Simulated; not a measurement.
In r²SCAN+D4 (plane waves, PAW), SiGeBN in the trigonal phase (R3m; B on 3a, N on 3a, Ge on 3a, Si on 3a) relaxes to a = 3.258 Å, c = 16.280 Å. Against the elements it lies at 0.19 eV/atom, with no fitted shifts.

Electronic character: metallic (no gap).

An equation-of-state fit gives a bulk modulus of 132 GPa.

The start of the workflow was typed in or built on a structure type; neither database checked (COD, Materials Project) lists it. Its standing as an ambient phase is unchecked. The r²SCAN+D4 relaxation kept the symmetry of its start; its stability against distortions is not shown here. Its formation energy is positive at this level, so the cell may be metastable or incomplete. The references are the lowest solids computed at this level, not always the standard phases (solids in place of the gases). Scalar-relativistic: spin–orbit coupling is off unless named, which matters more the heavier the elements.

Potentials: the earlier of the program's two PAW sets. The files were generated under PBE; for other functionals the program regenerates the frozen cores, and for LDA and PBEsol the local potential too.
